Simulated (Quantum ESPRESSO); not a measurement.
```
CELL_PARAMETERS angstrom
     -2.64129     2.64129     2.64129
      2.64129    -2.64129     2.64129
      2.64129     2.64129    -2.64129
ATOMIC_POSITIONS crystal
  Si 0.00000 0.00000 0.00000
  F  0.00000 0.65750 0.00000
  F  0.34250 0.34250 0.34250
  F  0.65750 0.00000 0.00000
  F  0.00000 0.00000 0.65750
```
The cell comes from the Materials Project (a computed structure). It is SiF4 in I-43m; whether this form has been observed was not checked. Stability against distortions was not tested.

With PBE (a modified build of Quantum ESPRESSO; gradients by PAW reconstruction on its ground state; JTH PAW datasets, 22.5 Ha):

```json
[
 {"quantity": "Vzz F (a.u.)", "PBE": "1.259"}
]
```

Cores are frozen. Against all-electron runs on small test molecules, this scheme's |Vzz| missed by −6 to +4 % (−29 % in KF) on F.

What does the LDA, on its own JTH datasets and the same geometry, give?


```json
[
 {"quantity": "Vzz F (a.u.)", "LDA": "1.233", "LDA − PBE": "-0.026"}
]
```
